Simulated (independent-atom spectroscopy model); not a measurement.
# Angle-resolved photoemission from 0.37 nm InP on Si

Calculated: angle-resolved photoelectron peak ratio of a uniform film on a substrate, with effective attenuation lengths from TPP-2M inelastic mean free paths (nominal band gaps) corrected for elastic scattering by the single-scattering albedo, Dirac-Hartree-Slater cross sections, magic-angle geometry in the dipole approximation. Angles are from the surface normal. Film InP (4.59 g/cm³) on Si (2.33 g/cm³), photon energy 1486.7 eV, peaks In 3d5/2 (film) and Si 2s (substrate).

Attenuation lengths: 2.02 nm for the film peak in the film, 2.50 nm for the substrate peak in the film and 2.75 nm in the substrate.

The ratio is R = R∞·[1 − exp(−d/(L_f cos θ))]/exp(−d/(L_s cos θ)), with L_f and L_s the first two lengths and R∞ = 3.824 the ratio of the bulk signals, which holds the third.

| emission angle (°) | film/substrate ratio |
| --- | --- |
| 0 | 0.741 |
| 10 | 0.754 |
| 20 | 0.792 |
| 30 | 0.864 |
| 40 | 0.986 |
| 45 | 1.07 |
| 50 | 1.19 |
| 55 | 1.35 |
